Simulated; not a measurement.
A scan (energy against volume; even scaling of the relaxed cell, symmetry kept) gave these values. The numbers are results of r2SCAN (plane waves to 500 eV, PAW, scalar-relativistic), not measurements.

| Property | Result |
|---|---|
| Bulk modulus at fixed cell shape B₀ (third-order Birch-Murnaghan fit) | 13.6 GPa |
| Pressure derivative B₀′ (fit) | 3.5 |
| Equilibrium volume of the fit | 30.57 Å³/atom |

Question: Of these crystals, all scanned alike, which one is it?
A. SiSe₂ (SiS2 type, space group Ibam)
B. Zn (hcp, Mg type)
C. CdGeAs₂ (chalcopyrite)
D. Mg (hcp, Mg type)

Answer: A, SiSe₂ (SiS2 type, space group Ibam). The others have, for the bulk modulus at fixed cell shape: Mg 39.6 GPa, CdGeAs2 61.3 GPa, Zn 93.0 GPa

All were relaxed with their symmetry unable to fall. Relaxed CdGeAs2 has the space group of a phase filed in the COD or a table of measured cells, and wasn't matched to it further. The relaxed volume of SiSe2 is well above the measured one; the method has no dispersion term. With the shape held, the modulus is that of even scaling; a crystal free to change shape is softer.

(A scan under strain: stresses follow from slopes of the energy per volume, elastic moduli from its curvatures.)
